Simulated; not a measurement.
BiF3-type CmCu₃

The computed numbers are results of PBEsol, scalar-relativistic (collinear spin) in a plane-wave PAW code at 420 eV, Γ-centred 8×8×8 mesh, 0.05 eV Gaussian smearing. The datasets are the program's generated set soft_2.

```
Cm Cu
1.0
     0.00000    3.18215    3.18215
     3.18215    0.00000    3.18215
     3.18215    3.18215    0.00000
Cm Cu
1 3
Direct
  0.00000 0.00000 0.00000
  0.50000 0.50000 0.50000
  0.25000 0.25000 0.25000
  0.75000 0.75000 0.75000
```

The structure was built from a prototype; whether the compound forms in it isn't claimed.

Magnetic state: ferromagnetic, site spin moments Cm 6.53 μB.

Path: Γ–X–U | K–Γ–L–W–X, with Γ = (0.000, 0.000, 0.000), X = (0.500, 0.000, 0.500), U = (0.625, 0.250, 0.625), K = (0.375, 0.375, 0.750), L = (0.500, 0.500, 0.500), W = (0.500, 0.250, 0.750) in reciprocal vectors of the calculation's cell.

Levels between -4 and 4 eV from the Fermi level at the path's named points:
```tsv
point	spin	below E_F (eV)	above E_F (eV)
Γ	up	-3.31 -3.31 -3.31 -3.21 -3.21 -3.21 -2.98 -2.98 -2.98 -2.83 -2.59 -2.59 -2.59 -2.55 -2.55 -2.43 -2.43 -2.43 -2.29 -2.29	0.42 0.42 0.42 3.65 3.65
Γ	down	-3.21 -3.21 -3.21 -3.16 -3.16 -3.16 -2.85 -2.85 -2.85 -2.50 -2.50 -2.27 -2.27	0.26 0.82 0.82 0.82 0.88 0.88 0.88 1.34 1.34 1.34
X	up	-3.93 -3.85 -3.81 -3.53 -3.53 -3.45 -3.45 -3.32 -2.75 -2.68 -2.57 -2.56 -2.56 -2.48 -2.31 -2.31 -2.07 -2.07 -2.06 -2.05 -1.99 -1.47 -0.61	1.06 1.06 3.45 3.63 3.63 3.78
X	down	-3.74 -3.57 -3.53 -3.47 -3.47 -3.11 -3.11 -2.89 -2.70 -2.52 -2.44 -2.25 -2.25 -1.99 -1.63 -0.34	0.39 0.39 1.27 1.30 1.30 1.34 1.38 2.24 2.24
U and K	up	-3.93 -3.84 -3.82 -3.56 -3.51 -3.45 -3.33 -3.19 -2.89 -2.81 -2.76 -2.70 -2.41 -2.38 -2.36 -2.32 -2.23 -2.10 -2.02 -1.92 -1.89 -1.52 -1.33	0.60 0.89 3.10 3.92
U and K	down	-3.71 -3.66 -3.54 -3.37 -3.35 -3.25 -2.96 -2.96 -2.77 -2.54 -2.53 -2.33 -2.25 -1.97 -1.51 -1.36	0.47 0.65 1.22 1.32 1.32 1.36 1.36 1.79 2.01 3.98
L	up	-3.76 -3.76 -3.65 -3.58 -3.58 -3.35 -3.35 -3.32 -3.17 -3.17 -2.79 -2.79 -2.74 -2.42 -2.36 -2.36 -2.16 -2.15 -2.15 -1.90 -1.90 -1.62 -0.06 -0.06	2.78 3.54 3.54
L	down	-3.50 -3.50 -3.47 -3.47 -3.38 -3.25 -3.25 -3.22 -3.09 -3.09 -2.36 -2.36 -2.20 -2.20 -1.73	0.36 0.36 0.60 1.13 1.13 1.35 1.39 1.41 1.41 3.50
W	up	-3.86 -3.60 -3.60 -3.54 -3.23 -3.23 -3.20 -3.12 -2.79 -2.63 -2.59 -2.59 -2.33 -2.32 -2.32 -2.26 -2.12 -2.12 -1.78 -1.67 -1.39 -1.15 -1.15	2.66 2.66 3.66 3.67
W	down	-3.71 -3.36 -3.36 -3.33 -3.10 -3.00 -3.00 -2.67 -2.58 -2.41 -2.41 -2.18 -1.67 -1.50 -1.13 -1.13	1.21 1.21 1.27 1.33 1.33 1.35 1.51 3.40 3.40
```

(1) By these bands, is it a metal or an insulator, and if it has a gap, where are the band edges on this path?

Answer:

(1) A metal: bands cross the Fermi level.

Without a U the 5f levels of Cm lie too near the Fermi level, so their share of the states there, and what hangs on it, is overstated. No spin–orbit coupling, a notable omission for heavy elements. The run wasn't fully tested for a lower electronic state. Site moments are of spin, integrated over atomic spheres. No antiparallel order was tried.

Run time: a run of the calculation behind this (4 atoms in its input, 2 SCF iterations) took 17 s of wall time on 4 threads (processor not recorded). The program was a development build.
